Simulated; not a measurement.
PbF$_{2}$:
Space group Pnma (No. 62); a = 6.394 Å, b = 3.875 Å, c = 7.650 Å, α = β = γ = 90.00°

```
atom  site  symmetry       x       y       z
----  ----  --------  ------  ------  ------
Pb      4c       .m.  0.2452  0.7500  0.3941
F       4c       .m.  0.4707  0.2500  0.1544
F       4c       .m.  0.1404  0.7500  0.0631
```

Relaxed at zero pressure with DFT-r²SCAN+D4 with PAW potentials.

### Question
The volume is raised by 6 % and shape and atoms relax at that volume. What pressure results, and how do the axes share the change?

### Answer
-2.1 GPa; a 2.1 %, b 1.8 %, c 2.0 %.

### Question
The gap sampled on the k-mesh is 4.77 eV before. And after?

### Answer
4.88 eV.

### Question
Give the new structure.

### Answer

Space group Pnma (No. 62); a = 6.531 Å, b = 3.943 Å, c = 7.802 Å, α = β = γ = 90.00°

```
atom  site  symmetry       x       y       z
----  ----  --------  ------  ------  ------
Pb      4c       .m.  0.2440  0.7500  0.4023
F       4c       .m.  0.4740  0.2500  0.1465
F       4c       .m.  0.1407  0.7500  0.0630
```

The phase is kept; no other phase was compared at this pressure.

The workflow started from a Materials Project entry (that database holds measured and hypothetical structures alike); the Crystallography Open Database files this formula in space group No. 62, but the cells were not matched. Whether it is the stable phase at ambient conditions was not checked. Symmetry was held in the r²SCAN+D4 relaxation; its stability against distortions is not shown here. Scalar-relativistic: spin–orbit coupling is off unless named, which matters more the heavier the elements.

Potentials: the later of the program's two PAW sets.
